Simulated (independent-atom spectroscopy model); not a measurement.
Simulated: angle-resolved photoelectron peak ratio of a uniform film on a substrate, with effective attenuation lengths from TPP-2M inelastic mean free paths (nominal band gaps) corrected for elastic scattering by the single-scattering albedo, Dirac-Hartree-Slater cross sections, magic-angle geometry in the dipole approximation. Angles are from the surface normal. Film Cr (6.97 g/cm³) on Si (2.33 g/cm³), photon energy 1486.7 eV, peaks Cr 2p3/2 (film) and Si 2s (substrate).

Attenuation lengths: 1.28 nm for the film peak in the film, 1.79 nm for the substrate peak in the film and 2.75 nm in the substrate.

Q: The model is R = R∞·[1 − exp(−d/(L_f cos θ))]/exp(−d/(L_s cos θ)), with L_f and L_s the lengths of the film and substrate peaks in the film, and R∞ = 6.006 the ratio of the two bulk signals. How thick is the film?

```
emission angle (°)  film/substrate ratio
                 0                  42.1
                10                  43.6
                20                  48.4
                30                  58.8
                40                  80.7
                45                   101
                50                   135
                55                   198
```

A: d = 3.6 nm. At normal emission 1 − exp(−d/L_f) = 0.939 and exp(−d/L_s) = 0.134, which gives R ≈ 42.1.
